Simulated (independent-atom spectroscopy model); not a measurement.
# Ion backscattering of PrB₂Rh₂C

Material: PrB₂Rh₂C, density 8.11 g/cm³ (from a DFT-relaxed cell). Calculated for a thin film: kinematic factor at the mean atomic weight, Rutherford cross section in the laboratory frame with L'Ecuyer screening, area = atoms × cross section. Energy loss, isotope splitting and nuclear resonances are left out, resolution is ideal, and atoms about as light as the ion give no peak.

Conditions: 1.5 MeV ⁴He ions, scattering angle 170°.

```tsv
energy (keV)	assignment	relative intensity	kinematic factor	cross section (b/sr)
320	B	0.94	0.2136	0.0437
379	C	0.71	0.2526	0.0667
1285	Rh	100.0	0.8569	4.67
1340	Pr	85.7	0.8933	8.00
```
